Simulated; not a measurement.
The relaxed structure here is a generated cell of FeCo: the first start was made by a random draw of sites in a space group, and the end was not matched to a known phase here, so it may be hypothetical. Known forms of FeCo include space group No. 221.

The end point of a relaxation of FeCo. Space group P6/mmm (No. 191). All values below come from PBEsol (plane waves to 420 eV, PAW, scalar-relativistic).

Space group P6/mmm (No. 191); a = 3.8259 Å, b = 3.8259 Å, c = 4.5886 Å, α = 90.00°, β = 90.00°, γ = 120.00°

| atom | site | symmetry | x | y | z |
|---|---|---|---|---|---|
| Co | 2d | -6m2 | 0.3333 | 0.6667 | 0.5000 |
| Fe | 2c | -6m2 | 0.3333 | 0.6667 | 0.0000 |

```json
{
 "volume_per_atom": "14.54 Å³",
 "band_gap": "zero (metallic)",
 "Density of states at the Fermi level": "about 0.99 states/eV/atom (0.05 eV Fermi–Dirac broadening, 14×14×10 k-mesh)",
 "magnetic_moment": "net 1.95 μB/atom, ferromagnetic",
 "shortest_distances": "Co–Co 2.21 Å; Fe–Fe 2.21 Å; Co–Fe 2.29 Å",
 "k-mesh": "14×14×10"
}
```

Spin state reached: ferromagnetic (net 1.95 μB/atom), from parallel starting moments; other spin orders were not run from this start.

The run could not lose the symmetry of its start, so the end can be a saddle point.

All atoms sit on sites fixed by symmetry, so only the cell could relax.
